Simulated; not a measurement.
Polymorphs of GaAs, each relaxed with LDA (plane waves, PAW):

A: zinc blende (F-43m)
a = b = c = 5.603 Å, α = β = γ = 90.00°

```json
[
 {"atom": "Ga", "site": "4a", "symmetry": "-43m", "x": "0.0000", "y": "0.0000", "z": "0.0000"},
 {"atom": "As", "site": "4c", "symmetry": "-43m", "x": "0.2500", "y": "0.2500", "z": "0.2500"}
]
```

B: wurtzite (P6_3mc)
a = b = 3.9480 Å, c = 6.5103 Å, α = β = 90.00°, γ = 120.00°

| atom | site | symmetry | x | y | z |
|---|---|---|---|---|---|
| Ga | 2b | 3m. | 0.3333 | 0.6667 | 0.0001 |
| As | 2b | 3m. | 0.3333 | 0.6667 | 0.3739 |

### Question
Order them by energy per atom at 0 K (lowest first) at the level LDA.

### Answer
A (+0 meV/atom), B (+11 meV/atom)

### Question
Give each one's gap.

### Answer
A 0.49 eV; B 0.50 eV.

Not the usual ambient phase: B. All cells were relaxed under the symmetry of their starts (and spin orders); stability against distortions was not tested throughout. Scalar-relativistic: spin–orbit coupling is off unless named, which matters more the heavier the elements.

Energies hold the estimated change up to a 700 eV cutoff; steps of a few meV lie near the error of the meshes.

Potentials: the earlier of the program's two PAW sets. The files were generated under PBE; for other functionals the program regenerates the frozen cores, and for LDA and PBEsol the local potential too.
